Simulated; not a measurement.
Input:

Input:
```yaml
crystal:
  lattice:
    - [-2.2708119658, 2.2708119658, 5.1465004789]
    - [2.2708119658, -2.2708119658, 5.1465004789]
    - [2.2708119658, 2.2708119658, -5.1465004789]
  atoms:
    - { symbol: Ba, position: [0.5912303983, 0.5912303983, 0.0] }
    - { symbol: Ge, position: [0.9979485343, 0.9979485343, 0.0] }
    - { symbol: Ge, position: [0.3432809808, 0.8432809808, 0.5] }
    - { symbol: Ge, position: [0.8432809808, 0.3432809808, 0.5] }
    - { symbol: Rh, position: [0.2415691059, 0.2415691059, 0.0] }
kpoints:
  mp_grid: { grid: [13, 13, 13] }
hamiltonian:
  xc: r2scan
  pseudopotentials: { kind: paw }
scf:
  occupations: { method: gaussian, width: 0.05 }
relax:
  f_tol: 0.01
  max_steps: 60
  cell: { stress_tol: 0.008 }
output: { eigenvalues: true }
```

Output (shortened):

```
Pseudopotential: Ba, paw, valence charge 10
Pseudopotential: Ge, paw, valence charge 14
Pseudopotential: Rh, paw, valence charge 17
Functional definition: r2SCAN
Crystal: 5 atoms, lattice volume = 106.154 Å³
Basis set: ecut = 500 eV, 2655 PW (Γ), exchange–correlation on 180×180×180 points (64 copies of the dense FFT grid, shifted against one another)
Bands: 42, of which v1, the nominal top of the filled ones, is band 35 counted from 1 (34 counted from 0)
Symmetry: 8 space group operations
Space group: I4mm (ITA 107), of the structure as read, at distance tolerance 4.7e-5 Å
k-points: 196 of 2197 (time reversal used)
SCF iter   1: F=—  HF=-25291.317998 eV  |F-HF|=—  |Δ(HF+E_count)|=         —  Δρ=7.26e-3  dr2=6.19e-2  dr2_τ=1.73e-2  ethr=1.77e-3  ⟨swp⟩=7.3  Hψ=33504  notcnv=0  defer=20
preconditioner: auto → Kerker (q_TF=auto, 2.539 Å⁻¹)
SCF iter   2: F=—  HF=-25291.410241 eV  |F-HF|=—  |Δ(HF+E_count)|=   9.22e-2  Δρ=3.73e-3  dr2=1.53e-2  dr2_τ=1.45e-3  ethr=8.97e-5  ⟨swp⟩=2.1  Hψ=16807  notcnv=0  defer=482
SCF iter   3: F=—  HF=-25291.409948 eV  |F-HF|=—  |Δ(HF+E_count)|=   2.93e-4  Δρ=1.88e-3  dr2=7.53e-3  dr2_τ=1.15e-4  ethr=2.22e-5  ⟨swp⟩=2.0  Hψ=13101  notcnv=0  defer=482
SCF iter   4: F=—  HF=-25291.409006 eV  |F-HF|=—  |Δ(HF+E_count)|=   9.42e-4  Δρ=8.74e-4  dr2=1.56e-3  dr2_τ=9.19e-5  ethr=1.09e-5  ⟨swp⟩=2.0  Hψ=11397  notcnv=0  defer=482
SCF iter   5: F=—  HF=-25291.408768 eV  |F-HF|=—  |Δ(HF+E_count)|=   2.38e-4  Δρ=4.69e-4  dr2=3.48e-4  dr2_τ=2.05e-5  ethr=2.27e-6  ⟨swp⟩=3.0  Hψ=14329  notcnv=0  defer=482
SCF iter   6: F=—  HF=-25291.408720 eV  |F-HF|=—  |Δ(HF+E_count)|=   4.79e-5  Δρ=1.16e-4  dr2=2.72e-5  dr2_τ=2.77e-7  ethr=5.04e-7  ⟨swp⟩=2.0  Hψ=10260  notcnv=0  defer=482
SCF iter   7: F=—  HF=-25291.408627 eV  |F-HF|=—  |Δ(HF+E_count)|=   9.29e-5  Δρ=2.60e-5  dr2=7.94e-7  dr2_τ=2.55e-8  ethr=3.94e-8  ⟨swp⟩=2.0  Hψ=13780  notcnv=0  defer=482
SCF iter   8: F=-25291.408628 eV  HF=-25291.408628 eV  |F-HF|=3.71e-8  |Δ(HF+E_count)|=   4.58e-7  Δρ=7.52e-6  dr2=8.22e-8  dr2_τ=5.25e-9  ethr=1.45e-10  ⟨swp⟩=9.4  Hψ=47110  notcnv=0
SCF 1 converged in 8 iterations: F = -25291.408628 eV  dr2 = 8.22e-8
relax step   1: F+E_penalty+E_count = -25291.40862751 eV  Δ(F+E_penalty+E_count) = +0.000e0 eV  max|allowed force component| = 2.127e-2 eV/Å  Δτ_max = 0.0000 Å  P = -0.016 GPa  Ω = 106.154 Å³  (8 SCF iters, dr2 threshold 1.00e-7 eV, accepted)
Crystal: 5 atoms, lattice volume = 106.122 Å³
Basis set: ecut = 500 eV, 2639 PW (Γ), exchange–correlation on 180×180×180 points (64 copies of the dense FFT grid, shifted against one another)
iter 1 solved again at ethr=5.00e-8 eV; its pass at ethr=3.10e-3 eV (dr2=3.45e-5 eV) is discarded
SCF iter   1: F=—  HF=-25291.408541 eV  |F-HF|=—  |Δ(HF+E_count)|=         —  Δρ=2.07e-4  dr2=3.54e-5  dr2_τ=3.96e-4  ethr=5.00e-8  ⟨swp⟩=2.3  Hψ=37820  notcnv=0
preconditioner: auto → Kerker (q_TF=auto, 2.539 Å⁻¹)
SCF iter   2: F=—  HF=-25291.408768 eV  |F-HF|=—  |Δ(HF+E_count)|=   2.27e-4  Δρ=9.71e-5  dr2=7.09e-6  dr2_τ=5.94e-7  ethr=5.00e-8  ⟨swp⟩=2.0  Hψ=14993  notcnv=0
SCF iter   3: F=—  HF=-25291.408674 eV  |F-HF|=—  |Δ(HF+E_count)|=   9.32e-5  Δρ=5.20e-5  dr2=3.27e-6  dr2_τ=1.42e-7  ethr=1.03e-8  ⟨swp⟩=2.0  Hψ=8793  notcnv=0
SCF iter   4: F=—  HF=-25291.408675 eV  |F-HF|=—  |Δ(HF+E_count)|=   1.95e-7  Δρ=1.84e-5  dr2=8.26e-7  dr2_τ=4.12e-8  ethr=4.74e-9  ⟨swp⟩=2.0  Hψ=9549  notcnv=0
SCF iter   5: F=—  HF=-25291.408674 eV  |F-HF|=—  |Δ(HF+E_count)|=   7.12e-8  Δρ=9.53e-6  dr2=1.47e-7  dr2_τ=8.40e-9  ethr=1.20e-9  ⟨swp⟩=2.0  Hψ=9695  notcnv=0
SCF iter   6: F=-25291.408674 eV  HF=-25291.408674 eV  |F-HF|=1.08e-8  |Δ(HF+E_count)|=   1.24e-8  Δρ=5.05e-6  dr2=2.65e-8  dr2_τ=5.64e-10  ethr=4.10e-11  ⟨swp⟩=3.2  Hψ=32324  notcnv=0
SCF 2 converged in 6 iterations: F = -25291.408674 eV  dr2 = 2.65e-8
relax step   2: F+E_penalty+E_count = -25291.40867447 eV  Δ(F+E_penalty+E_count) = -4.696e-5 eV  max|allowed force component| = 4.989e-3 eV/Å  Δτ_max = 0.0024 Å  P = +0.008 GPa  Ω = 106.122 Å³  energy of the carried Pulay correction = +7.436e-6 eV  (6 SCF …
Crystal: 5 atoms, lattice volume = 106.132 Å³
iter 1 solved again at ethr=7.19e-9 eV; its pass at ethr=3.10e-3 eV (dr2=4.96e-6 eV) is discarded
SCF iter   1: F=—  HF=-25291.408672 eV  |F-HF|=—  |Δ(HF+E_count)|=         —  Δρ=5.05e-5  dr2=5.11e-6  dr2_τ=7.33e-6  ethr=7.19e-9  ⟨swp⟩=2.1  Hψ=37445  notcnv=0
preconditioner: auto → Kerker (q_TF=auto, 2.539 Å⁻¹)
SCF iter   2: F=—  HF=-25291.408680 eV  |F-HF|=—  |Δ(HF+E_count)|=   8.27e-6  Δρ=2.49e-5  dr2=1.01e-6  dr2_τ=1.36e-7  ethr=7.19e-9  ⟨swp⟩=2.0  Hψ=14408  notcnv=0
SCF iter   3: F=—  HF=-25291.408680 eV  |F-HF|=—  |Δ(HF+E_count)|=   6.24e-8  Δρ=1.31e-5  dr2=5.02e-7  dr2_τ=7.04e-9  ethr=1.46e-9  ⟨swp⟩=1.6  Hψ=8463  notcnv=0
SCF iter   4: F=—  HF=-25291.408680 eV  |F-HF|=—  |Δ(HF+E_count)|=   7.06e-8  Δρ=4.27e-6  dr2=5.24e-8  dr2_τ=1.02e-9  ethr=7.27e-10  ⟨swp⟩=2.0  Hψ=10893  notcnv=0
SCF iter   5: F=-25291.408680 eV  HF=-25291.408680 eV  |F-HF|=1.89e-10  |Δ(HF+E_count)|=   3.10e-9  Δρ=2.08e-6  dr2=4.72e-9  dr2_τ=2.47e-10  ethr=6.93e-12  ⟨swp⟩=4.0  Hψ=33024  notcnv=0
SCF 3 converged in 5 iterations: F = -25291.408680 eV  dr2 = 4.72e-9
relax step   3: F+E_penalty+E_count = -25291.40867999 eV  Δ(F+E_penalty+E_count) = -5.523e-6 eV  max|allowed force component| = 1.301e-3 eV/Å  Δτ_max = 0.0006 Å  P = +0.001 GPa  Ω = 106.132 Å³  energy of the carried Pulay correction = +4.977e-6 eV  (5 SCF …
Crystal: 5 atoms, lattice volume = 106.132 Å³
iter 1 solved again at ethr=1.62e-6 eV; its pass at ethr=3.10e-3 eV (dr2=1.12e-3 eV) is discarded
SCF iter   1: F=—  HF=-25291.408761 eV  |F-HF|=—  |Δ(HF+E_count)|=         —  Δρ=3.95e-6  dr2=1.16e-8  dr2_τ=2.16e-9  ethr=1.62e-6  ⟨swp⟩=2.7  Hψ=51507  notcnv=0
preconditioner: auto → Kerker (q_TF=auto, 2.539 Å⁻¹)
SCF iter   2: F=—  HF=-25291.408675 eV  |F-HF|=—  |Δ(HF+E_count)|=   8.56e-5  Δρ=1.96e-6  dr2=4.21e-9  dr2_τ=1.64e-9  ethr=1.68e-11  ⟨swp⟩=3.9  Hψ=25422  notcnv=0
SCF iter   3: F=—  HF=-25291.408675 eV  |F-HF|=—  |Δ(HF+E_count)|=  1.27e-10  Δρ=1.19e-6  dr2=1.90e-9  dr2_τ=6.43e-11  ethr=6.10e-12  ⟨swp⟩=2.2  Hψ=13025  notcnv=0
SCF iter   4: F=—  HF=-25291.408675 eV  |F-HF|=—  |Δ(HF+E_count)|=  3.89e-10  Δρ=5.65e-7  dr2=7.21e-10  dr2_τ=2.14e-11  ethr=2.76e-12  ⟨swp⟩=1.0  Hψ=8308  notcnv=0
SCF iter   5: F=—  HF=-25291.408675 eV  |F-HF|=—  |Δ(HF+E_count)|=  1.27e-10  Δρ=3.47e-7  dr2=1.27e-10  dr2_τ=1.62e-11  ethr=1.05e-12  ⟨swp⟩=2.0  Hψ=11527  notcnv=0
SCF iter   6: F=—  HF=-25291.408675 eV  |F-HF|=—  |Δ(HF+E_count)|=  2.55e-11  Δρ=2.43e-7  dr2=3.36e-11  dr2_τ=6.61e-12  ethr=1.00e-12  ⟨swp⟩=2.0  Hψ=11277  notcnv=0
SCF iter   7: F=—  HF=-25291.408675 eV  |F-HF|=—  |Δ(HF+E_count)|=    0.00e0  Δρ=6.60e-8  dr2=3.16e-12  dr2_τ=4.52e-13  ethr=1.00e-12  ⟨swp⟩=1.0  Hψ=8232  notcnv=0
SCF iter   8: F=-25291.408675 eV  HF=-25291.408675 eV  |F-HF|=0.00e0  |Δ(HF+E_count)|=    0.00e0  Δρ=3.35e-8  dr2=8.57e-13  dr2_τ=1.71e-13  ethr=1.00e-12  ⟨swp⟩=5.3  Hψ=30718  notcnv=0
SCF 4 converged in 8 iterations: F = -25291.408675 eV  dr2 = 8.57e-13
relax step   4: F+E_penalty+E_count = -25291.40867526 eV  Δ(F+E_penalty+E_count) = +4.725e-6 eV  max|allowed force component| = 1.278e-3 eV/Å  Δτ_max = 0.0000 Å  P = +0.001 GPa  Ω = 106.132 Å³  stress off target by 6.86e-3 GPa  SCF on the basis re-selected at …
basis re-selected at this cell: Δ(F+E_penalty+E_count) = +4.725e-6 eV, ΔP =  0.000 GPa vs the last step
the relaxation is at rest under the 8 symmetry operations that the run kept from its start: a minimum is not shown …
SCF converged after 8 iterations
Free energy (F): -25291.408675 eV
Harris-Foulkes:  -25291.408675 eV  (|F-HF|=0.00e0)
Internal energy: -25291.406938 eV  (E = F + TS)
E sigma→0 (E₀):  -25291.407806 eV
Entropy (-TS):   -0.001738 eV (-0.348 meV/atom)
Fermi energy:    11.947724 eV
--- Per-component energies (eV) ---
  E_band       = -592.941937
  E_kinetic    = 1078.407916
  E_local      = -9819.366702  (includes V_loc(G=0)·N_el)
  E_nonlocal   = 1667.787999
  E_hartree    = 4194.501732
  E_xc         = -583.318329
  E_vxc        = -669.079065  (∫ρ·V_xc dr)
  E_paw        = -14954.811633  (= ΣΔE_a)
  E_vpaw       = -1280.185538  (= ΣTr[D̂ρ^β])
  E_aug_tail   = 0.000709  (compensation charges beyond the density's cutoff)
  E_vtau       = 40.489343  (kinetic-family band-sum trace: ∫τ·v_τ [+ j·A + Jᵃ·Aᵃ] dr)
  E_ewald      = -6871.051790
  E_core_change = -3.556841  (= ΣΔE_core)
  E_smearing   = -0.001738  (= −TS)
  E_closure    =  0.000000  (closes the sum)
  Σ components = -25291.408675   (vs F -25291.408675, Δ=0.00e0)
  [band-id]    e_kinetic+e_local+e_nonlocal+2·e_hartree+e_vxc+e_vpaw+e_augmentation_tail+e_vtau = -592.941872   (vs E_band -592.941937, Δ=6.52e-5)
--- Forces (eV/Å), atoms counted from 1 ---
  atom   1  Ba     0.00000000     0.00000000    -0.00060016
  atom   2  Ge     0.00000000     0.00000000    -0.00127758
  atom   3  Ge     0.00000000     0.00000000     0.00098018
  atom   4  Ge     0.00000000     0.00000000     0.00098018
  atom   5  Rh     0.00000000     0.00000000    -0.00008058
  max |Σ_I F_I| component: 2.03e-6 eV/Å
--- Stress (GPa, compression-positive) ---
       -0.002464       0.000000       0.000000
        0.000000      -0.002464       0.000000
        0.000000       0.000000       0.006861
  P = ⅓ Tr σ = 0.0006 GPa (0.006 kbar)
--- Band table (eV; the first three rows and the last of 196) ---
  k-point 0: bands = ["-68.3587", "-35.5003", "-35.5003", "-35.4563", "-16.0438", "-13.0097", "-13.0080", "-12.9952", "-12.9952", "-12.9904", "-12.9430", "-12.9360", "-12.9146", "-12.9044", "-12.8740", "-12.8740", "-12.8701", "-12.8701", "-12.8691", …
  k-point 1: bands = ["-68.3587", "-35.5004", "-35.5004", "-35.4563", "-16.0418", "-13.0119", "-13.0056", "-12.9980", "-12.9910", "-12.9901", "-12.9403", "-12.9367", "-12.9148", "-12.9072", "-12.8749", "-12.8739", "-12.8706", "-12.8697", "-12.8687", …
  k-point 2: bands = ["-68.3587", "-35.5006", "-35.5006", "-35.4562", "-16.0364", "-13.0147", "-13.0029", "-12.9985", "-12.9920", "-12.9828", "-12.9385", "-12.9331", "-12.9153", "-12.9146", "-12.8763", "-12.8736", "-12.8714", "-12.8687", "-12.8687", …
  k-point 195: bands = ["-68.3587", "-35.5004", "-35.5003", "-35.4563", "-16.0395", "-13.0116", "-13.0065", "-12.9955", "-12.9954", "-12.9893", "-12.9428", "-12.9368", "-12.9098", "-12.9058", "-12.8745", "-12.8736", "-12.8724", "-12.8696", "-12.8695", …
--- Relaxed structure (3 steps of the walk, 3 accepted, 1 SCFs on fresh bases) ---
  F+E_penalty+E_count = -25291.40867526 eV   max|allowed force component| = 1.278e-3 eV/Å   (the final SCF, on the basis selected at the relaxed cell)
  cell:  # Å, volume = 106.1322 Å³
    - [-2.2711262996411405, 2.2711262996411405, 5.144045542738993]
    - [2.2711262996411405, -2.2711262996411405, 5.144045542738993]
    - [2.2711262996411405, 2.2711262996411405, -5.144045542738993]
  atoms:
    - { symbol: Ba, position: [0.5912682654297738, 0.5912682654297738, 0.0] }
    - { symbol: Ge, position: [0.9977015881256239, 0.9977015881256239, 0.0] }
    - { symbol: Ge, position: [0.3433112892391439, 0.8433112892391439, 0.5] }
    - { symbol: Ge, position: [0.8433112892391439, 0.3433112892391439, 0.5] }
    - { symbol: Rh, position: [0.24171756806631453, 0.24171756806631453, 0.0] }
```

Cost: about 13 core-minutes (a rough figure) on shared cores.

The workflow started from a Materials Project entry (that database holds measured and hypothetical structures alike); the Crystallography Open Database copy checked does not list it. Whether it is the stable phase at ambient conditions was not checked. The r²SCAN relaxation kept the symmetry of its start; its stability against distortions is not shown here. No spin polarisation was allowed. Spin–orbit coupling is left out wherever it is not named.

Potentials: the later of the program's two PAW sets.

The program is a plane-wave DFT code.
